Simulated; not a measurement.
Input file for the program:

Input:
```yaml
crystal:
  lattice:
    - [5.9292327462, 0.0, 0.0]
    - [0.0, 5.9292327462, 0.0]
    - [0.0, 0.0, 6.954786204]
  atoms:
    - { symbol: Ge, position: [0.088559873, 0.088559873, 0.0] }
    - { symbol: Ge, position: [0.411440127, 0.588559873, 0.75] }
    - { symbol: Ge, position: [0.911440127, 0.911440127, 0.5] }
    - { symbol: Ge, position: [0.588559873, 0.411440127, 0.25] }
    - { symbol: Ge, position: [0.1720800033, 0.3694052842, 0.2574651824] }
    - { symbol: Ge, position: [0.1305947158, 0.6720800033, 0.0074651824] }
    - { symbol: Ge, position: [0.8279199967, 0.6305947158, 0.7574651824] }
    - { symbol: Ge, position: [0.8694052842, 0.3279199967, 0.5074651824] }
    - { symbol: Ge, position: [0.6720800033, 0.1305947158, 0.9925348176] }
    - { symbol: Ge, position: [0.6305947158, 0.8279199967, 0.2425348176] }
    - { symbol: Ge, position: [0.3279199967, 0.8694052842, 0.4925348176] }
    - { symbol: Ge, position: [0.3694052842, 0.1720800033, 0.7425348176] }
kpoints:
  mp_grid: { grid: [5, 5, 4] }
  band_path:
    path:
      - [[0.0, 0.0, 0.0], [0.0, 0.5, 0.0], [0.5, 0.5, 0.0], [0.0, 0.0, 0.0], [0.0, 0.0, 0.5], [0.0, 0.5, 0.5], [0.5, 0.5, 0.5], [0.0, 0.0, 0.5]]  # Γ-X-M-Γ-Z-R-A-Z
      - [[0.0, 0.5, 0.0], [0.0, 0.5, 0.5]]  # X-R
      - [[0.5, 0.5, 0.0], [0.5, 0.5, 0.5]]  # M-A
      - [VBM, CBM]
    npoints: 12
basis: { xc_grid: 2 }
hamiltonian:
  xc: pbesol
  pseudopotentials: { kind: paw }
scf:
  n_extra_bands: 24
  convergence: { dr2_threshold: 0.0000000001 }
  occupations: { method: fixed }
checkpoint: { write: static.run }
output:
  forces: true
  stress: true
  eigenvalues: true
  cutoff_correction: 700 eV
  dos:
    e_range: [-15.0, 12.0]
    de: 0.05
    nscf_kmesh: { grid: [7, 7, 6] }
    projected: { site_lists: { cell: [Ge] } }
```

Output (shortened):

```
Pseudopotential: Ge, paw, valence charge 14
Functional definition: PBEsol
Crystal: 12 atoms, lattice volume = 244.501 Å³
Basis set: ecut = 420 eV, 4751 PW (Γ), exchange–correlation on 80×80×96 points (8 copies of the dense FFT grid, shifted against one another)
Bands: 108, of which v1, the nominal top of the filled ones, is band 84 counted from 1 (83 counted from 0)
Symmetry: 8 space group operations
Space group: P43212 (ITA 96), of the structure as read, at distance tolerance 6.3e-5 Å
k-points: 18 of 100 (time reversal used)
SCF iter   1: F=—  HF=-51040.606038 eV  |F-HF|=—  |Δ(HF+E_count)|=         —  Δρ=1.93e-3  dr2=7.03e-3  ethr=1.77e-3  ⟨swp⟩=4.8  Hψ=5796  notcnv=0  defer=387
preconditioner: auto → Resta (q_TF=auto, 2.563 Å⁻¹)
SCF iter   2: F=—  HF=-51040.596746 eV  |F-HF|=—  |Δ(HF+E_count)|=   9.29e-3  Δρ=9.79e-4  dr2=1.69e-3  ethr=4.19e-6  ⟨swp⟩=2.0  Hψ=3776  notcnv=0  defer=395
SCF iter   3: F=—  HF=-51040.596711 eV  |F-HF|=—  |Δ(HF+E_count)|=   3.49e-5  Δρ=2.55e-4  dr2=1.06e-4  ethr=1.00e-6  ⟨swp⟩=2.0  Hψ=3159  notcnv=0  defer=371
SCF iter   4: F=—  HF=-51040.596753 eV  |F-HF|=—  |Δ(HF+E_count)|=   4.15e-5  Δρ=1.13e-4  dr2=1.60e-5  ethr=6.32e-8  ⟨swp⟩=2.0  Hψ=3131  notcnv=0  defer=325
SCF iter   5: F=—  HF=-51040.596707 eV  |F-HF|=—  |Δ(HF+E_count)|=   4.62e-5  Δρ=1.77e-5  dr2=6.18e-7  ethr=9.51e-9  ⟨swp⟩=2.0  Hψ=3131  notcnv=0  defer=325
SCF iter   6: F=—  HF=-51040.596697 eV  |F-HF|=—  |Δ(HF+E_count)|=   9.14e-6  Δρ=1.25e-5  dr2=2.12e-7  ethr=3.68e-10  ⟨swp⟩=2.0  Hψ=3131  notcnv=0  defer=325
SCF iter   7: F=—  HF=-51040.596697 eV  |F-HF|=—  |Δ(HF+E_count)|=   2.19e-7  Δρ=4.25e-6  dr2=2.52e-8  ethr=1.26e-10  ⟨swp⟩=2.0  Hψ=3131  notcnv=0  defer=325
SCF iter   8: F=—  HF=-51040.596697 eV  |F-HF|=—  |Δ(HF+E_count)|=   2.28e-8  Δρ=5.60e-7  dr2=5.00e-10  ethr=1.50e-11  ⟨swp⟩=2.0  Hψ=3131  notcnv=0  defer=325
SCF iter   9: F=-51040.596697 eV  HF=-51040.596697 eV  |F-HF|=2.18e-11  |Δ(HF+E_count)|=  2.47e-10  Δρ=7.41e-8  dr2=1.28e-11  ethr=1.00e-12  ⟨swp⟩=10.2  Hψ=10236  notcnv=0
SCF 1 converged in 9 iterations: F = -51040.596697 eV  dr2 = 1.28e-11
NSCF: frozen V_eff on 40 k-points
NSCF: frozen V_eff on 40 k-points
NSCF: frozen V_eff on 40 k-points
NSCF: frozen V_eff on 40 k-points
NSCF: frozen V_eff on 10 k-points
NSCF: frozen V_eff on 15 k-points
NSCF: frozen V_eff on 33 k-points
NSCF: frozen V_eff on 27 k-points
NSCF: frozen V_eff on 39 k-points
NSCF: frozen V_eff on 24 k-points
NSCF: frozen V_eff on 28 k-points
NSCF: frozen V_eff on 22 k-points
NSCF: frozen V_eff on 13 k-points
NSCF: frozen V_eff on 40 k-points
NSCF: frozen V_eff on 3 k-points
NSCF: frozen V_eff on 6 k-points
NSCF: frozen V_eff on 26 k-points
NSCF: frozen V_eff on 2 k-points
NSCF: frozen V_eff on 124 k-points
NSCF: frozen V_eff on 40 k-points
SCF converged after 9 iterations
Free energy (F): -51040.596697 eV
Harris-Foulkes:  -51040.596697 eV  (|F-HF|=2.18e-11)
Internal energy: -51040.596697 eV  (E = F + TS)
E sigma→0 (E₀):  -51040.596697 eV
Estimated correction to a cutoff of 700 eV: -0.015971 eV
Fermi energy:    9.199178 eV
--- Per-component energies (eV) ---
  E_band       = -1589.764182
  E_kinetic    = 1336.566888
  E_local      = -27702.317938  (includes V_loc(G=0)·N_el)
  E_nonlocal   = 5033.388756
  E_hartree    = 12131.956562
  E_xc         = -900.684876
  E_vxc        = -777.937950  (∫ρ·V_xc dr)
  E_paw        = -23740.749986  (= ΣΔE_a)
  E_vpaw       = -3743.381006  (= ΣTr[D̂ρ^β])
  E_aug_tail   = 0.003622  (compensation charges beyond the density's cutoff)
  E_ewald      = -17209.774959
  E_core_change = 11.015235  (= ΣΔE_core)
  E_smearing   =  0.000000  (= −TS)
  E_closure    = 0.000000  (closes the sum)
  Σ components = -51040.596697   (vs F -51040.596697, Δ=0.00e0)
  [band-id]    e_kinetic+e_local+e_nonlocal+2·e_hartree+e_vxc+e_vpaw+e_augmentation_tail = -1589.764506   (vs E_band -1589.764182, Δ=-3.24e-4)
--- Forces (eV/Å), atoms counted from 1 ---
  atom   1  Ge     0.00055002     0.00055002     0.00000000
  atom   2  Ge    -0.00055002     0.00055002     0.00000000
  atom   3  Ge    -0.00055002    -0.00055002     0.00000000
  atom   4  Ge     0.00055002    -0.00055002     0.00000000
  atom   5  Ge    -0.00022101    -0.00019475     0.00030768
  atom   6  Ge     0.00019475    -0.00022101     0.00030768
  atom   7  Ge     0.00022101     0.00019475     0.00030768
  atom   8  Ge    -0.00019475     0.00022101     0.00030768
  atom   9  Ge    -0.00022101     0.00019475    -0.00030768
  atom  10  Ge     0.00019475     0.00022101    -0.00030768
  atom  11  Ge     0.00022101    -0.00019475    -0.00030768
  atom  12  Ge    -0.00019475    -0.00022101    -0.00030768
  max |Σ_I F_I| component: 1.27e-16 eV/Å
--- Stress (GPa, compression-positive) ---
        0.004496       0.000000       0.000000
        0.000000       0.004496       0.000000
        0.000000       0.000000       0.001114
  P = ⅓ Tr σ = 0.0034 GPa (0.034 kbar)
--- Band table (eV; the first three rows and the last of 18) ---
  k-point 0: bands = ["-15.1177", "-15.0900", "-15.0900", "-15.0710", "-15.0710", "-15.0698", "-15.0657", "-15.0508", "-15.0492", "-15.0492", "-15.0446", "-15.0429", "-15.0396", "-15.0154", "-15.0035", "-15.0012", "-15.0012", "-14.9776", "-14.9749", …
  k-point 1: bands = ["-15.1173", "-15.1038", "-15.0769", "-15.0697", "-15.0690", "-15.0684", "-15.0660", "-15.0556", "-15.0542", "-15.0504", "-15.0492", "-15.0472", "-15.0217", "-15.0096", "-15.0007", "-14.9993", "-14.9974", "-14.9845", "-14.9781", …
  k-point 2: bands = ["-15.1134", "-15.1134", "-15.0688", "-15.0688", "-15.0672", "-15.0672", "-15.0638", "-15.0638", "-15.0542", "-15.0542", "-15.0502", "-15.0502", "-15.0032", "-15.0032", "-14.9983", "-14.9983", "-14.9929", "-14.9929", "-14.9839", …
  k-point 17: bands = ["-15.0976", "-15.0976", "-15.0943", "-15.0943", "-15.0629", "-15.0629", "-15.0598", "-15.0598", "-15.0366", "-15.0366", "-15.0309", "-15.0309", "-15.0227", "-15.0227", "-15.0011", "-15.0011", "-14.9860", "-14.9860", "-14.9756", …
```

Cost: very roughly 6 core-minutes on shared cores.

Space group P4_32_12. The workflow started from a Materials Project entry (that database holds measured and hypothetical structures alike); the Crystallography Open Database files this formula in space group No. 96, but the cells were not matched. It is not the phase usual at ambient conditions (space group No. 227). The cell was relaxed with PBEsol under the symmetry of its start; phonons on a q-mesh show no instability. Scalar-relativistic: spin–orbit coupling is off unless named, which matters more the heavier the elements.

Potentials: the later of the program's two PAW sets.

The program is a plane-wave DFT code.
